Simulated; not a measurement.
A relaxation computed with an electronic-structure code, from input to last step.

```yaml
crystal:
  lattice:
    - [0.0, 0.0, 6.7215687138]
    - [-6.4250066031, 1.0e-10, 0.0]
    - [3.2125033015, -5.5642189378, 0.0]
  atoms:
    - { symbol: Sb, position: [1.0295366985, 0.0, 0.0] }
    - { symbol: Sb, position: [1.0295366985, 0.0, 0.5] }
    - { symbol: Sb, position: [1.0295366985, 0.5, 0.0] }
    - { symbol: Al, position: [1.0295366985, 0.5, 0.5] }
    - { symbol: Ga, position: [0.4937001337, 0.1666666667, 0.3333333333] }
    - { symbol: Ga, position: [0.4937001337, 0.1666666667, 0.8333333333] }
    - { symbol: Ga, position: [0.4937001337, 0.6666666667, 0.3333333333] }
    - { symbol: Ga, position: [0.4937001337, 0.6666666667, 0.8333333333] }
    - { symbol: "N", position: [0.1650151721, 0.1666666667, 0.3333333333] }
    - { symbol: "N", position: [0.1650151721, 0.1666666667, 0.8333333333] }
    - { symbol: "N", position: [0.1650151721, 0.6666666667, 0.3333333333] }
    - { symbol: "N", position: [0.1650151721, 0.6666666667, 0.8333333333] }
    - { symbol: "N", position: [0.5481480056, 0.0, 0.0] }
    - { symbol: "N", position: [0.5481480056, 0.0, 0.5] }
    - { symbol: "N", position: [0.5481480056, 0.5, 0.0] }
    - { symbol: "N", position: [0.5481480056, 0.5, 0.5] }
basis:
  ecutwfc: 500
kpoints:
  mp_grid: { grid: [6, 6, 6] }
hamiltonian:
  xc: r2scan
scf:
  occupations: { method: gaussian, width: 0.01 }
output:
  forces: true
  stress: true
  eigenvalues: true
relax:
  adjacent_minimum: "off"
  f_tol: 0.015
  max_steps: 60
  cell: { stress_tol: 0.15 }
```

```bash
dft run input.yaml --threads 2 --pin off --max-ram 5120MiB --backend cpu --events-out ev --progress --plain --runs-dir out
```

These are results of DFT r2SCAN, scalar-relativistic, plane waves, PAW, not measurements.

Of 20 frames 10 are shown, positions in Å and forces in eV/Å; the SCF threshold varies from step to step. Steps run on the plane waves of an earlier cell, with a Pulay correction in the pressure. The basis is chosen afresh for the last frame, the zero of the energies, and at times for earlier ones too; energy and pressure can step there, also at an unchanged geometry. Where two frames share a geometry here, they differ by under 2 meV/atom and 0.3 GPa. The mark taken_back stands on steps that the optimiser undid.

```xyz
16
Lattice="0.0000 0.0000 6.7216 -6.4250 0.0000 0.0000 3.2125 -5.5642 0.0000" Properties=species:S:1:pos:R:3:forces:R:3 pbc="T T T" step=1 free_energy_over_end_meV_per_atom=234.46 pressure_GPa=0.86
Sb    0.0000    0.0000    6.9201    0.1617   -0.0933   -1.5480
Sb    1.6063   -2.7821    6.9201    0.0000    0.1867   -1.5480
Sb   -3.2125    0.0000    6.9201   -0.1617   -0.0933   -1.5480
Al   -1.6063   -2.7821    6.9201    0.0000    0.0000    2.4405
Ga    0.0000   -1.8547    3.3184    0.5216    0.3011    0.2757
Ga    1.6063   -4.6368    3.3184    0.0000    0.0000    0.3663
Ga   -3.2125   -1.8547    3.3184   -0.5216    0.3011    0.2757
Ga   -1.6063   -4.6368    3.3184    0.0000   -0.6022    0.2757
N     0.0000   -1.8547    1.1092   -1.6506   -0.9530    0.1033
N     1.6063   -4.6368    1.1092    0.0000    0.0000    2.0837
N    -3.2125   -1.8547    1.1092    1.6506   -0.9530    0.1033
N    -1.6063   -4.6368    1.1092    0.0000    1.9060    0.1033
N     0.0000    0.0000    3.6844    0.0627   -0.0362   -0.7621
N     1.6063   -2.7821    3.6844    0.0000    0.0724   -0.7621
N    -3.2125    0.0000    3.6844   -0.0627   -0.0362   -0.7621
N    -1.6063   -2.7821    3.6844    0.0000    0.0000    0.9028
16
Lattice="0.0000 0.0000 6.5212 -6.4336 0.0000 0.0000 3.2168 -5.5716 0.0000" Properties=species:S:1:pos:R:3:forces:R:3 pbc="T T T" step=3 free_energy_over_end_meV_per_atom=150.87 pressure_GPa=0.90
Sb    0.0142   -0.0082    6.5973    0.0089   -0.0051    0.1825
Sb    1.6084   -2.7694    6.5973    0.0000    0.0102    0.1825
Sb   -3.2310   -0.0082    6.5973   -0.0089   -0.0051    0.1825
Al   -1.6084   -2.7858    7.0324    0.0000    0.0000    0.2604
Ga   -0.0164   -1.8667    3.2536    0.0585    0.0338    0.1526
Ga    1.6084   -4.6430    3.2252    0.0000    0.0000   -0.0927
Ga   -3.2003   -1.8667    3.2536   -0.0585    0.0338    0.1526
Ga   -1.6084   -4.6240    3.2536    0.0000   -0.0675    0.1526
N    -0.1080   -1.9196    1.0490    0.8449    0.4878   -0.1237
N     1.6084   -4.6430    1.1261    0.0000    0.0000   -0.6353
N    -3.1087   -1.9196    1.0490   -0.8449    0.4878   -0.1237
N    -1.6084   -4.5183    1.0490    0.0000   -0.9756   -0.1237
N     0.0033   -0.0019    3.4677   -0.0326    0.0188   -0.0180
N     1.6084   -2.7820    3.4677    0.0000   -0.0376   -0.0180
N    -3.2201   -0.0019    3.4677    0.0326    0.0188   -0.0180
N    -1.6084   -2.7858    3.8493    0.0000    0.0000   -0.1138
16
Lattice="0.0000 0.0000 6.6542 -6.4729 0.0000 0.0000 3.2365 -5.6057 0.0000" Properties=species:S:1:pos:R:3:forces:R:3 pbc="T T T" step=5 free_energy_over_end_meV_per_atom=127.82 pressure_GPa=-0.84
Sb    0.0260   -0.0150    6.7367    0.0251   -0.0145   -0.0249
Sb    1.6182   -2.7728    6.7367    0.0000    0.0290   -0.0249
Sb   -3.2625   -0.0150    6.7367   -0.0251   -0.0145   -0.0249
Al   -1.6182   -2.8029    7.4663    0.0000    0.0000    1.1397
Ga    0.0042   -1.8662    3.3199   -0.0414   -0.0239    0.2253
Ga    1.6182   -4.6714    3.2006    0.0000    0.0000    0.2775
Ga   -3.2406   -1.8662    3.3199    0.0414   -0.0239    0.2253
Ga   -1.6182   -4.6762    3.3199    0.0000    0.0478    0.2253
N    -0.0347   -1.8886    1.1005   -0.2554   -0.1475   -0.3736
N     1.6182   -4.6714    1.0606    0.0000    0.0000   -0.0029
N    -3.2017   -1.8886    1.1005    0.2554   -0.1475   -0.3736
N    -1.6182   -4.6313    1.1005    0.0000    0.2949   -0.3736
N    -0.0063    0.0036    3.5017   -0.0514    0.0297    0.0122
N     1.6182   -2.8101    3.5017    0.0000   -0.0593    0.0122
N    -3.2302    0.0036    3.5017    0.0514    0.0297    0.0122
N    -1.6182   -2.8029    3.8213    0.0000    0.0000   -0.9331
16
Lattice="0.0000 0.0000 6.8079 -6.4682 0.0000 0.0000 3.2341 -5.6017 0.0000" Properties=species:S:1:pos:R:3:forces:R:3 pbc="T T T" step=7 free_energy_over_end_meV_per_atom=68.35 pressure_GPa=-0.78
Sb    0.0241   -0.0139    6.8967    0.0752   -0.0434    0.1229
Sb    1.6171   -2.7730    6.8967    0.0000    0.0869    0.1229
Sb   -3.2583   -0.0139    6.8967   -0.0752   -0.0434    0.1229
Al   -1.6171   -2.8008    8.0359    0.0000    0.0000    1.4022
Ga    0.0335   -1.8479    3.3767    0.2665    0.1538    0.0861
Ga    1.6171   -4.6680    3.2636    0.0000    0.0000    0.1907
Ga   -3.2676   -1.8479    3.3767   -0.2665    0.1538    0.0861
Ga   -1.6171   -4.7067    3.3767    0.0000   -0.3077    0.0861
N    -0.0061   -1.8707    1.1122   -0.2547   -0.1470   -0.2699
N     1.6171   -4.6680    1.0656    0.0000    0.0000    0.2602
N    -3.2280   -1.8707    1.1122    0.2547   -0.1470   -0.2699
N    -1.6171   -4.6610    1.1122    0.0000    0.2941   -0.2699
N    -0.0128    0.0074    3.5844   -0.0161    0.0093    0.0463
N     1.6171   -2.8157    3.5844    0.0000   -0.0186    0.0463
N    -3.2213    0.0074    3.5844    0.0161    0.0093    0.0463
N    -1.6171   -2.8008    3.6256    0.0000    0.0000   -1.8099
16
Lattice="0.0000 0.0000 7.0162 -6.4612 0.0000 0.0000 3.2306 -5.5955 0.0000" Properties=species:S:1:pos:R:3:forces:R:3 pbc="T T T" step=9 free_energy_over_end_meV_per_atom=17.37 pressure_GPa=0.30
Sb    0.0283   -0.0164    7.1782   -0.0010    0.0006   -0.0465
Sb    1.6153   -2.7650    7.1782    0.0000   -0.0011   -0.0465
Sb   -3.2589   -0.0164    7.1782    0.0010    0.0006   -0.0465
Al   -1.6153   -2.7978    8.5351    0.0000    0.0000   -1.1096
Ga    0.0734   -1.8228    3.4343    0.0406    0.0234   -0.0258
Ga    1.6153   -4.6629    3.3405    0.0000    0.0000    0.2332
Ga   -3.3040   -1.8228    3.4343   -0.0406    0.0234   -0.0258
Ga   -1.6153   -4.7477    3.4343    0.0000   -0.0468   -0.0258
N     0.0014   -1.8644    1.1659   -0.1122   -0.0648   -0.1243
N     1.6153   -4.6629    1.1182    0.0000    0.0000    0.5640
N    -3.2320   -1.8644    1.1659    0.1122   -0.0648   -0.1243
N    -1.6153   -4.6646    1.1659    0.0000    0.1296   -0.1243
N    -0.0184    0.0106    3.6953   -0.0223    0.0129    0.0639
N     1.6153   -2.8191    3.6953    0.0000   -0.0258    0.0639
N    -3.2121    0.0106    3.6953    0.0223    0.0129    0.0639
N    -1.6153   -2.7978    3.3490    0.0000    0.0000    0.7100
16
Lattice="0.0000 0.0000 7.6769 -6.3731 0.0000 0.0000 3.1866 -5.5193 0.0000" Properties=species:S:1:pos:R:3:forces:R:3 pbc="T T T" step=12 free_energy_over_end_meV_per_atom=4.95 pressure_GPa=0.53 taken_back
Sb   -0.0060    0.0035    7.9492    0.0566   -0.0327    0.1873
Sb    1.5933   -2.7666    7.9492    0.0000    0.0654    0.1873
Sb   -3.1805    0.0035    7.9492   -0.0566   -0.0327    0.1873
Al   -1.5933   -2.7596    9.2890    0.0000    0.0000   -0.2637
Ga    0.0428   -1.8150    3.7403    0.4917    0.2839   -0.1272
Ga    1.5933   -4.5994    3.7250    0.0000    0.0000   -0.1791
Ga   -3.2294   -1.8150    3.7403   -0.4917    0.2839   -0.1272
Ga   -1.5933   -4.6488    3.7403    0.0000   -0.5678   -0.1272
N     0.0056   -1.8365    1.2426   -0.0504   -0.0291   -0.0289
N     1.5933   -4.5994    1.3666    0.0000    0.0000   -0.0993
N    -3.1922   -1.8365    1.2426    0.0504   -0.0291   -0.0289
N    -1.5933   -4.6059    1.2426    0.0000    0.0582   -0.0289
N    -0.0045    0.0026    3.9995   -0.1142    0.0659    0.0828
N     1.5933   -2.7648    3.9995    0.0000   -0.1318    0.0828
N    -3.1821    0.0026    3.9995    0.1142    0.0659    0.0828
N    -1.5933   -2.7596    3.4994    0.0000    0.0000    0.1986
16
Lattice="0.0000 0.0000 7.5725 -6.4007 0.0000 0.0000 3.2003 -5.5431 0.0000" Properties=species:S:1:pos:R:3:forces:R:3 pbc="T T T" step=14 free_energy_over_end_meV_per_atom=1.69 pressure_GPa=0.13
Sb   -0.0018    0.0011    7.8470    0.0206   -0.0119    0.0078
Sb    1.6002   -2.7737    7.8470    0.0000    0.0238    0.0078
Sb   -3.1985    0.0011    7.8470   -0.0206   -0.0119    0.0078
Al   -1.6002   -2.7716    9.1678    0.0000    0.0000   -0.0055
Ga    0.0649   -1.8102    3.6641    0.0159    0.0092    0.0003
Ga    1.6002   -4.6193    3.6359    0.0000    0.0000   -0.0185
Ga   -3.2653   -1.8102    3.6641   -0.0159    0.0092    0.0003
Ga   -1.6002   -4.6942    3.6641    0.0000   -0.0184    0.0003
N     0.0038   -1.8455    1.2403   -0.0112   -0.0065   -0.0105
N     1.6002   -4.6193    1.3496    0.0000    0.0000    0.0217
N    -3.2041   -1.8455    1.2403    0.0112   -0.0065   -0.0105
N    -1.6002   -4.6236    1.2403    0.0000    0.0129   -0.0105
N    -0.0118    0.0068    3.9493    0.0115   -0.0066    0.0051
N     1.6002   -2.7852    3.9493    0.0000    0.0133    0.0051
N    -3.1885    0.0068    3.9493   -0.0115   -0.0066    0.0051
N    -1.6002   -2.7716    3.4850    0.0000    0.0000   -0.0065
16
Lattice="0.0000 0.0000 7.5829 -6.4039 0.0000 0.0000 3.2019 -5.5459 0.0000" Properties=species:S:1:pos:R:3:forces:R:3 pbc="T T T" step=16 free_energy_over_end_meV_per_atom=1.68 pressure_GPa=0.00
Sb   -0.0014    0.0008    7.8621   -0.0002    0.0001    0.0006
Sb    1.6010   -2.7746    7.8621    0.0000   -0.0003    0.0006
Sb   -3.2005    0.0008    7.8621    0.0002    0.0001    0.0006
Al   -1.6010   -2.7729    9.1817    0.0000    0.0000   -0.0005
Ga    0.0655   -1.8108    3.6681    0.0019    0.0011    0.0018
Ga    1.6010   -4.6216    3.6349    0.0000    0.0000    0.0013
Ga   -3.2674   -1.8108    3.6681   -0.0019    0.0011    0.0018
Ga   -1.6010   -4.6972    3.6681    0.0000   -0.0022    0.0018
N     0.0027   -1.8471    1.2420   -0.0004   -0.0002    0.0016
N     1.6010   -4.6216    1.3557    0.0000    0.0000   -0.0015
N    -3.2046   -1.8471    1.2420    0.0004   -0.0002    0.0016
N    -1.6010   -4.6247    1.2420    0.0000    0.0005    0.0016
N    -0.0117    0.0067    3.9521    0.0000    0.0000   -0.0011
N     1.6010   -2.7864    3.9521    0.0000    0.0000   -0.0011
N    -3.1903    0.0067    3.9521    0.0000    0.0000   -0.0011
N    -1.6010   -2.7729    3.4885    0.0000    0.0000   -0.0078
16
Lattice="0.0000 0.0000 7.6550 -6.4027 0.0000 0.0000 3.2014 -5.5449 0.0000" Properties=species:S:1:pos:R:3:forces:R:3 pbc="T T T" step=18 free_energy_over_end_meV_per_atom=0.07 pressure_GPa=0.04
Sb   -0.0021    0.0012    7.9539    0.0023   -0.0013   -0.0009
Sb    1.6007   -2.7748    7.9539    0.0000    0.0027   -0.0009
Sb   -3.1993    0.0012    7.9539   -0.0023   -0.0013   -0.0009
Al   -1.6007   -2.7725    9.2757    0.0000    0.0000   -0.0254
Ga    0.0651   -1.8107    3.6960    0.0031    0.0018    0.0000
Ga    1.6007   -4.6208    3.6592    0.0000    0.0000    0.0136
Ga   -3.2665   -1.8107    3.6960   -0.0031    0.0018    0.0000
Ga   -1.6007   -4.6959    3.6960    0.0000   -0.0036    0.0000
N     0.0027   -1.8467    1.2594   -0.0045   -0.0026    0.0072
N     1.6007   -4.6208    1.3774    0.0000    0.0000   -0.0157
N    -3.2041   -1.8467    1.2594    0.0045   -0.0026    0.0072
N    -1.6007   -4.6239    1.2594    0.0000    0.0052    0.0072
N    -0.0115    0.0066    3.9765   -0.0081    0.0047   -0.0007
N     1.6007   -2.7858    3.9765    0.0000   -0.0093   -0.0007
N    -3.1898    0.0066    3.9765    0.0081    0.0047   -0.0007
N    -1.6007   -2.7725    3.5091    0.0000    0.0000    0.0105
16
Lattice="0.0000 0.0000 7.6885 -6.4024 0.0000 0.0000 3.2012 -5.5447 0.0000" Properties=species:S:1:pos:R:3:forces:R:3 pbc="T T T" step=20 free_energy_over_end_meV_per_atom=0.00 pressure_GPa=0.01
Sb   -0.0017    0.0010    7.9959    0.0066   -0.0038    0.0031
Sb    1.6006   -2.7743    7.9959    0.0000    0.0076    0.0031
Sb   -3.1995    0.0010    7.9959   -0.0066   -0.0038    0.0031
Al   -1.6006   -2.7723    9.3181    0.0000    0.0000   -0.0026
Ga    0.0652   -1.8106    3.7067   -0.0068   -0.0039    0.0026
Ga    1.6006   -4.6206    3.6778    0.0000    0.0000   -0.0068
Ga   -3.2664   -1.8106    3.7067    0.0068   -0.0039    0.0026
Ga   -1.6006   -4.6959    3.7067    0.0000    0.0079    0.0026
N     0.0029   -1.8466    1.2694   -0.0003   -0.0002   -0.0025
N     1.6006   -4.6206    1.3832    0.0000    0.0000   -0.0055
N    -3.2041   -1.8466    1.2694    0.0003   -0.0002   -0.0025
N    -1.6006   -4.6239    1.2694    0.0000    0.0004   -0.0025
N    -0.0116    0.0067    3.9878    0.0050   -0.0029    0.0018
N     1.6006   -2.7858    3.9878    0.0000    0.0058    0.0018
N    -3.1896    0.0067    3.9878   -0.0050   -0.0029    0.0018
N    -1.6006   -2.7723    3.5191    0.0000    0.0000    0.0000
```

It took 14 min on 2 threads of Oxide Virtual Turin-like Processor (Zen 5), on a shared host, peak memory 1.6 GiB.

The cell holds layers, and r2SCAN describes their binding at middle range but leaves out its long-range dispersion part.